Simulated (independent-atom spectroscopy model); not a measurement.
Simulated: specular X-ray reflectivity by Parratt recursion with Névot-Croce roughness and Henke factors; no beam divergence or background; θ is the grazing angle of incidence, not 2θ. Photon energy 6930.3 eV (λ = 1.7890 Å).

Problem. A film of B₄C lies on SiC (density 3.21 g/cm³, roughness 0.24 nm). What thickness, density and surface roughness give this curve?

(θ (°), log₁₀ R): (0.100, 0.00), (0.150, 0.00), (0.200, 0.00), (0.250, -0.01), (0.300, -0.22), (0.350, -1.83), (0.400, -1.58), (0.450, -1.68), (0.500, -1.94), (0.550, -2.34), (0.600, -2.98), (0.650, -3.91), (0.700, -3.37), (0.750, -3.04), (0.800, -2.96), (0.850, -3.04), (0.900, -3.26), (0.950, -3.66), (1.000, -4.39), (1.050, -4.88), (1.100, -4.15), (1.150, -3.87), (1.200, -3.80), (1.250, -3.88), (1.300, -4.10), (1.350, -4.53), (1.400, -5.45), (1.450, -5.64), (1.500, -4.81), (1.550, -4.54), (1.600, -4.47), (1.650, -4.55), (1.700, -4.77), (1.750, -5.21), (1.800, -6.20), (1.850, -6.08), (1.900, -5.36), (1.950, -5.11), (2.000, -5.05), (2.050, -5.12)

Solution. The curve was made with thickness 12.8 nm, density 2.23 g/cm³ and roughness 0.6 nm. In a fit the fringe spacing fixes the thickness, the fringe contrast the density (the film is lighter than the substrate, whose critical angle can dominate), and the decay at high angle the roughness. Three successive clear minima on this grid, from 1.05° to 1.8°, give λ/(2Δsin θ) ≈ 14 nm without a refraction correction.
